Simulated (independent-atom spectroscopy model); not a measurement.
## Electron backscattering and penetration of Ce₂ZnNi₂

Material: Ce₂ZnNi₂, density 8.21 g/cm³ (from a DFT-relaxed cell). Monte Carlo simulation with 6000 electron tracks, free-atom Dirac elastic cross sections and the Joy-Luo stopping power; no straggling, secondaries or channelling.

Beam tilt 0° from the normal.

```tsv
beam (keV)	backscatter coefficient	mean exit energy / beam energy	depth holding 99 % of tracks (nm)	median deposition depth (nm)	radius holding 90 % of exits (nm)
7	0.37	0.72	220	64	110
10	0.37	0.73	370	110	190
30	0.38	0.73	2200	650	1200
```

Run: 1.5 s of CPU time on 1 thread of Intel(R) Xeon(R) Processor @ 2.60GHz (shared host), peak memory 0.87 GiB.
